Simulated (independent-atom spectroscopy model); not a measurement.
X-ray reflectivity of Pd / GaAs

Simulated: specular X-ray reflectivity by Parratt recursion with Névot-Croce roughness and Henke factors; no beam divergence or background; θ is the grazing angle of incidence, not 2θ. Photon energy 8047.8 eV; layers from the top.

```tsv
layer	density (g/cm³)	thickness (nm)	roughness of its top (nm)
Pd	11.71	37.2	0.69
GaAs	5.32	substrate	0.66
```

(θ (°), log₁₀ R): (0.080, -0.01), (0.110, -0.02), (0.140, -0.02), (0.170, -0.03), (0.200, -0.04), (0.230, -0.04), (0.260, -0.05), (0.290, -0.06), (0.320, -0.07), (0.350, -0.09), (0.380, -0.11), (0.410, -0.15), (0.440, -0.22), (0.470, -0.45), (0.500, -0.72), (0.530, -1.01), (0.560, -1.12), (0.590, -1.49), (0.620, -1.34), (0.650, -1.74), (0.680, -1.81), (0.710, -1.69), (0.740, -2.14), (0.770, -2.17), (0.800, -1.98), (0.830, -2.35), (0.860, -2.62), (0.890, -2.28), (0.920, -2.46), (0.950, -3.03), (0.980, -2.66), (1.010, -2.58), (1.040, -3.06), (1.070, -3.22), (1.100, -2.84), (1.130, -3.00), (1.160, -3.64), (1.190, -3.29), (1.220, -3.10), (1.250, -3.47), (1.280, -3.96), (1.310, -3.44), (1.340, -3.42), (1.370, -3.97), (1.400, -4.08), (1.430, -3.65), (1.460, -3.78), (1.490, -4.48), (1.520, -4.19), (1.550, -3.90)

The reflectivity stays below one half from 0.47° on. Away from its ends the grid shows 10 minima deeper than 0.02 in log₁₀ R, and log₁₀ R is -3.9 at 1.55°. Above the critical angle this step would barely resolve the fastest fringes.
